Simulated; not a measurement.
Relaxation: Be5Au

Input:

```yaml
crystal:
  lattice:
    - [0.00938359, 3.0848363, 3.0568725]
    - [2.95543111, 0.01169169, 3.05456439]
    - [2.9355064, 3.06260349, 0.0316164]
  atoms:
    - { symbol: Be, position: [0.604409, 0.66716, 0.607297] }
    - { symbol: Be, position: [0.142468, 0.602846, 0.623068] }
    - { symbol: Be, position: [0.621375, 0.640618, 0.12126] }
    - { symbol: Be, position: [0.632329, 0.111761, 0.636284] }
    - { symbol: Au, position: [0.007331, 0.986453, 0.004403] }
    - { symbol: Be, position: [0.228363, 0.256418, 0.24463] }
kpoints:
  mp_grid: { grid: [5, 5, 5], shift: [0.5, 0.5, 0.0] }
magnetization:
  spin_polarized: false
scf:
  occupations: { method: cold, width: 0.1283 }
  lower_state_search: "off"
hamiltonian:
  pseudopotentials: { kind: paw }
  xc: r2scan
basis:
  ecutwfc: 500
  fft_grid_basis: typed
relax:
  max_steps: 80
  cell: { p_target: 0.0 }
  f_tol: 0.03
output:
  forces: true
  stress: true
  eigenvalues: true
  bader: false
  populations: true
  elf: true
  write_potential: true
  volumetric_format: npy
  dos:
    e_range: [-12, 8]
    de: 0.05
    projected: { site_lists: { Au: [Au], Be: [Be] } }
  write_density: true
checkpoint:
  read: saved_state
```

Run with:

```bash
dft run input.yaml --threads 2 --pin off --max-ram 2560MiB --backend cpu --events-out ev --progress --plain --runs-dir out
```

Origin of the cell: a known structure type with other elements, at an estimated volume, so it need not be a known compound.

The saved state is a converged single point of the same cell.

Steps («new basis» is an SCF on plane waves selected anew at the same cell):

```tsv
step	ΔF (meV/atom)	max force component (eV/Å)	P (GPa)	volume (Å³)	SCF iterations	step was
1	0.0	1.057	6.53	54.85	5	accepted
2	-40.0	0.359	1.79	56.08	6	accepted
3	-46.5	0.015	0.22	56.58	6	accepted
4	-46.5	0.001	0.00	56.66	4	accepted
5	-46.6	0.001	0.01	56.66	7	new basis
```

Step 1, with forces in eV/Å:

```xyz
6
Lattice="0.009 3.085 3.057 2.955 0.012 3.055 2.936 3.063 0.032" Properties=species:S:1:pos:R:3:forces:R:3 pbc="T T T" step=1
Be    3.760    3.732    3.905   -0.849    0.731   -0.607
Be    3.612    2.355    2.297    0.588   -0.566   -0.361
Be    2.255    2.296    3.860   -0.505    0.344   -0.379
Be    2.204    3.901    2.294    0.467   -0.351    1.057
Au    2.928    0.048    3.036    0.363   -0.435    0.223
Be    1.478    1.457    1.489   -0.064    0.276    0.068
```

Step 2, with forces in eV/Å:

```xyz
6
Lattice="-0.004 3.046 3.045 3.037 0.012 3.029 3.045 3.038 0.005" Properties=species:S:1:pos:R:3:forces:R:3 pbc="T T T" step=2
Be    3.840    3.740    3.829   -0.308    0.359   -0.270
Be    3.779    2.293    2.259    0.128   -0.132    0.003
Be    2.296    2.281    3.807   -0.207    0.057   -0.139
Be    2.286    3.823    2.294    0.137   -0.170    0.293
Au    3.019    0.024    3.027    0.207   -0.200    0.053
Be    1.502    1.486    1.496    0.043    0.086    0.060
```

Step 3, with forces in eV/Å:

```xyz
6
Lattice="0.001 3.046 3.051 3.045 0.001 3.051 3.046 3.046 0.001" Properties=species:S:1:pos:R:3:forces:R:3 pbc="T T T" step=3
Be    3.808    3.792    3.814   -0.009    0.001   -0.011
Be    3.806    2.274    2.291   -0.006    0.002    0.015
Be    2.288    2.273    3.814    0.006    0.006   -0.014
Be    2.287    3.794    2.293    0.007   -0.011    0.008
Au    3.046   -0.012    3.053   -0.001    0.001   -0.006
Be    1.523    1.509    1.524    0.003    0.001    0.007
```

Step 5, with forces in eV/Å:

```xyz
6
Lattice="0.000 3.046 3.053 3.046 0.000 3.053 3.046 3.046 0.000" Properties=species:S:1:pos:R:3:forces:R:3 pbc="T T T" step=5
Be    3.807    3.792    3.815   -0.001   -0.001    0.000
Be    3.807    2.273    2.293    0.000    0.000    0.000
Be    2.287    2.273    3.815    0.000    0.000    0.001
Be    2.287    3.792    2.293    0.000    0.000   -0.001
Au    3.047   -0.014    3.054    0.000    0.000    0.000
Be    1.524    1.510    1.527    0.000    0.000    0.001
```

```
Free energy lowered by  : 46.6 meV/atom
Volume change           : 3.30 %
Final pressure          : 0.01 GPa
Relaxation steps listed : 5
```

Caveats: no moments, though an odd count or open d shells may carry them; no spin-orbit coupling, though heavy elements are present; the k mesh is coarse if the cell is a metal.

The run took 100 s on 2 threads of Arm Neoverse N1, with other jobs on the host, peak memory 0.54 GiB, from a saved density.
